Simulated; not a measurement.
Input and command of a calculation (plane waves; scalar-relativistic PAW potentials unless the input names others):

```yaml
crystal:
  lattice:
    - [3.2496923533, 0.0, 0.0]
    - [-1.6248461767, 2.8143161324, 0.0]
    - [0.0, 0.0, 6.626000594]
  atoms:
    - { symbol: Os, position: [0.3333333333, 0.6666666667, 0.1767187491] }
    - { symbol: Os, position: [0.6666666667, 0.3333333333, 0.8232812509] }
    - { symbol: O, position: [0.0, 0.0, 0.0] }
    - { symbol: O, position: [0.3333333333, 0.6666666667, 0.7092493735] }
    - { symbol: O, position: [0.6666666667, 0.3333333333, 0.2907506265] }
basis:
  ecutwfc: 420
kpoints:
  mp_grid: { grid: [12, 12, 6] }
hamiltonian:
  xc: pbe
scf:
  occupations: { method: gaussian, width: 0.1 }
  max_iter: 50
output:
  forces: true
  eigenvalues: true
  stres: true
relax:
  adjacent_minimum: "off"
  f_tol: 0.01
  max_steps: 80
  cell: { stress_tol: 0.05 }
```

```bash
dft run input.yaml --threads 1 --pin off --max-ram 2560MiB --backend cpu --events-out ev --progress --plain --runs-dir out
```

What is wrong with this input?

The program refuses it, because of a misspelt key (the key output.stress typed as stres). With the key spelt rightly it is accepted.

Abridged log:
```
Error: YAML parse error: error: line 24 column 3: unknown field `stres`, expected one of write_density, write_potential, write_potential_components, volumetric_format, write_bands, fatbands, populations, hubbard, elf, band_densities, bader, dos, optics, efg, charged_corrections, wannier, polarization, topological_invariants, transmission, current_voltage, crpa, pair_interaction, rpa_energy, embedding, core_levels, xc_energy_on_converged_density, boltztrap, local_orbitals, orbitals, eigenstates, states_by_energy, atomic_orbital_hamiltonian, active_space, given_orbital_levels, support_matrices,  ...
  --> <input>:24:3
   |
22 |   forces: true
23 |   eigenvalues: true
24 |   stres: true
   |   ^ unknown field `stres`, expected one of write_density, write_potential, write_potential_components, volumetric_format, write_bands, fatbands, populations, hubbard, elf, band_densities, bader, dos, optics, efg, charged_corrections, wannier, polarization, topological_invariants, transmission, current_voltage, crpa, pair_interaction, rpa_energy, embedding, core_levels, xc_energy_on_converged_density, boltztrap, local_orbitals, orbitals, eigenstates, states_by_energy, atomic_orbital_hamiltonian, active_space, given_orbital_levels, support_matrices, forces, stress, cutoff_correction, eigenv ...
25 | relax:
26 |   adjacent_minimum: "off"
   |
```